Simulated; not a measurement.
## Fe3Si: computed property card

Fe₃Si:
```
CELL_PARAMETERS angstrom
      2.80862     0.00000     0.00000
      0.00000     2.80862     0.00000
      0.00000     0.00000    10.76210
ATOMIC_POSITIONS crystal
  Fe 0.50000 0.50000 0.12840
  Fe 0.50000 0.50000 0.87160
  Fe 0.00000 0.00000 0.00000
  Si 0.00000 0.00000 0.75000
  Fe 0.50000 0.50000 0.62840
  Fe 0.50000 0.50000 0.37160
  Fe 0.00000 0.00000 0.50000
  Si 0.00000 0.00000 0.25000
```
The run is spin-polarised; directions of the spins, atom by atom: ↑ ↑ ↑ 0 ↓ ↓ ↓ 0.

Space group P4/mmm (No. 123); conventional cell a = b = 2.8086 Å, c = 5.3811 Å, α = β = γ = 90.00°.

Method: plane-wave PAW PBEsol. Structure relaxed to zero pressure with the same functional. Other levels are named where they apply.

Cell and energy:

| Item | Result |
|---|---|
| Volume per atom | 10.61 Å³ |
| Density | 7.65 g/cm³ |
| Formation energy from the elements (no fitted shifts) | -0.30 eV/atom |

Electronic structure:

| Item | Value |
|---|---|
| Electronic character | metallic (no gap) |
| Density of states at the Fermi level | 0.87 states/eV per atom (mean over ±0.08 eV) |

Magnetism:

| Property | Value |
|---|---|
| Magnetic order | antiferromagnetic |
| Net moment | 0.00 μB per atom |

Mechanics:

| Property | Result |
|---|---|
| Bulk modulus (Birch–Murnaghan fit) | 233 GPa |
| Pressure derivative B′ | 5.3 |

The first step of the workflow began from a Materials Project structure, measured or hypothetical; the Crystallography Open Database copy checked does not list it. COD files the formula under space group No. 225. Whether it is the stable phase at ambient conditions was not checked. Symmetry was held in the PBEsol relaxation, as lowered by the spin order; whether a distortion lowers the energy is not shown. Magnetic state: antiferromagnetic, chosen from 5 collinear starts compared on coarse meshes (ties went to the first, and starts can fall back to one state), not a proven ground state. Point labels and valley counts follow the cell and symmetry of the run, lower than the named group. The references are the lowest solids computed at this level, not always the standard phases.

Potentials: the later of the program's two PAW sets.
